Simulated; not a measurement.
Zn₂SeS:
```xyz
4
Lattice="1.9422 1.1213 6.3504 -1.9422 1.1213 6.3504 0.0000 -2.2426 6.3504" Properties=species:S:1:pos:R:3 pbc="T T T"
Zn     0.0000     0.0000     0.0746
Zn     0.0000     0.0000     9.4542
Se     0.0000     0.0000    11.8945
S      0.0000     0.0000     2.3904
```

x, y and z are the axes in which the lattice vectors are written.

Give the high-frequency dielectric tensor and the Born effective charge tensors of the independent atoms from DFPT, PBEsol (plane waves, PAW).


ε∞:
```
6.77  0.00  0.00
0.00  6.77  0.00
0.00  0.00  6.72
```
Z* of atom 1 (Zn), rows: field, columns: displacement, in e:
```
1.96  0.00  0.00
0.00  1.96  0.00
0.00  0.00  1.91
```
Z* of atom 2 (Zn), rows: field, columns: displacement, in e:
```
2.01  0.00  0.00
0.00  2.01  0.00
0.00  0.00  2.08
```
Z* of atom 3 (Se), rows: field, columns: displacement, in e:
```
-1.89   0.00   0.00
 0.00  -1.89   0.00
 0.00   0.00  -1.88
```
Z* of atom 4 (S), rows: field, columns: displacement, in e:
```
-2.08   0.00   0.00
 0.00  -2.08   0.00
 0.00   0.00  -2.11
```


Space group R3m. The workflow started from a Materials Project entry (that database holds measured and hypothetical structures alike); the Crystallography Open Database copy checked does not list it. Its standing as an ambient phase is unchecked. Symmetry was held in the PBEsol relaxation; of distortions, only those at the zone centre were tested. Scalar-relativistic: spin–orbit coupling is off unless named, which matters more the heavier the elements.

Potentials: the later of the program's two PAW sets.
